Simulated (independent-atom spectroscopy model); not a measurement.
## X-ray reflectivity of Fe / GaN

Calculated: specular X-ray reflectivity by Parratt recursion with Névot-Croce roughness and Henke factors; no beam divergence or background; θ is the grazing angle of incidence, not 2θ. Photon energy 8047.8 eV; layers from the top.

| layer | density (g/cm³) | thickness (nm) | roughness of its top (nm) |
| --- | --- | --- | --- |
| Fe | 6.93 | 1.6 | 0.27 |
| GaN | 6.15 | substrate | 0.53 |

| θ (°) | log₁₀ R |
| --- | --- |
| 0.1 | -0.02 |
| 0.15 | -0.03 |
| 0.2 | -0.05 |
| 0.25 | -0.06 |
| 0.3 | -0.09 |
| 0.35 | -0.56 |
| 0.4 | -1.11 |
| 0.45 | -1.44 |
| 0.5 | -1.69 |
| 0.55 | -1.89 |
| 0.6 | -2.07 |
| 0.65 | -2.22 |
| 0.7 | -2.35 |
| 0.75 | -2.48 |
| 0.8 | -2.59 |
| 0.85 | -2.69 |
| 0.9 | -2.79 |
| 0.95 | -2.88 |
| 1 | -2.97 |
| 1.05 | -3.05 |
| 1.1 | -3.13 |
| 1.15 | -3.21 |
| 1.2 | -3.28 |
| 1.25 | -3.36 |
| 1.3 | -3.43 |
| 1.35 | -3.50 |
| 1.4 | -3.57 |
| 1.45 | -3.64 |
| 1.5 | -3.71 |
| 1.55 | -3.78 |
| 1.6 | -3.84 |
| 1.65 | -3.91 |
| 1.7 | -3.98 |
| 1.75 | -4.04 |
| 1.8 | -4.11 |
| 1.85 | -4.17 |
| 1.9 | -4.24 |
| 1.95 | -4.30 |
| 2 | -4.37 |
| 2.05 | -4.43 |
| 2.1 | -4.49 |
| 2.15 | -4.55 |
| 2.2 | -4.61 |
| 2.25 | -4.67 |
| 2.3 | -4.73 |
| 2.35 | -4.79 |
| 2.4 | -4.85 |
| 2.45 | -4.91 |
| 2.5 | -4.96 |
| 2.55 | -5.02 |

The reflectivity stays below one half from 0.35° on. Away from its ends the grid shows no minima deeper than 0.02 in log₁₀ R, and log₁₀ R is -5.0 at 2.55°.
